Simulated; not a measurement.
Relaxed-ion elastic tensor of Os (diamond, space group No. 227) in GPa (Voigt order), PBEsol (plane waves, PAW); density 15.18 g/cm³, 20.81 Å³ per atom.

```csv
,1,2,3,4,5,6
1,230,221,221,0.0,0.0,0.0
2,221,230,221,0.0,0.0,0.0
3,221,221,230,0.0,0.0,0.0
4,0.0,0.0,0.0,9.4,0.0,0.0
5,0.0,0.0,0.0,0.0,9.4,0.0
6,0.0,0.0,0.0,0.0,0.0,9.4
```

Question: Is the crystal mechanically stable?

Answer: Yes: the smallest eigenvalue of C is 9.4 GPa.

Question: Work out the Voigt, Reuss and Hill averages.

Answer: K_V = 224, K_R = 224, K_H = 224; G_V = 7.5, G_R = 6.7, G_H = 7.1 GPa.

Question: Give Young's modulus, Poisson's ratio, Pugh's ratio and the universal anisotropy index.

Answer: E = 9KG/(3K + G) = 21.1 GPa; ν = 0.48; K/G = 31.55 (ductile by the Pugh limit of 1.75); A_U = 5G_V/G_R + K_V/K_R − 6 = 0.59.

Question: Estimate the sound speeds and the Debye temperature.

Answer: v_l = √((K + 4G/3)/ρ) = 3920 m/s, v_t = √(G/ρ) = 684 m/s, mean 782 m/s; Θ = (h/k)(3n/4πV)^(1/3) v_m = 84.6 K.

Question: Give the Zener ratio and Young's modulus along [100], [110] and [111].

Answer: A = 2C44/(C11 − C12) = 1.99; 1/E = S11 − 2(S11 − S12 − S44/2)Γ with Γ = 0, 1/4, 1/3 gives 14.0, 22.2, 27.7 GPa.

Question: Solve the Christoffel equation for the three sound speeds along [100], [110], [111].

Answer: Eigenvalues of C_ijkl n_j n_l equal ρv². In km/s, slowest first: [100] 0.78, 0.78, 3.89; [110] 0.56, 0.78, 3.93; [111] 0.64, 0.64, 3.94.

Space group Fd-3m (diamond). The start of the workflow was typed in or built on a structure type; neither database checked (COD, Materials Project) lists it. It is not the phase usual at ambient conditions (space group No. 194). The PBEsol relaxation kept the symmetry of its start; of distortions, only those at the zone centre were tested. No spin polarisation was allowed. As this level gives no gap, shear constants depend on the k-mesh and smearing (Fermi–Dirac, 0.1 eV here). Spin–orbit coupling is left out wherever it is not named.

Potentials: the earlier of the program's two PAW sets. The files were generated under PBE; for other functionals the program regenerates the frozen cores, and for LDA and PBEsol the local potential too.
